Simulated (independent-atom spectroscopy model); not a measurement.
## Neutron scattering length density of YVO₄

Material: YVO₄, density 4.249 g/cm³ (from a cell in the Crystallography Open Database). Computed from tabulated neutron scattering lengths and cross sections; absorption goes as the wavelength, and magnetic scattering is left out.

Wavelength 2.36 Å.

```
Scattering length density                                : 3.83 × 10⁻⁶ Å⁻²
Critical q                                               : 0.0139 Å⁻¹
Absorption coefficient                                   : 0.105 cm⁻¹
Incoherent coefficient                                   : 0.0657 cm⁻¹
N × coherent cross section (no crystal structure)        : 0.308 cm⁻¹
1/e length, absorption and incoherent                    : 58.7 mm
X-ray scattering length density at Cu Kα (rₑNΣf₁, Henke) : 33.3 × 10⁻⁶ Å⁻²
```
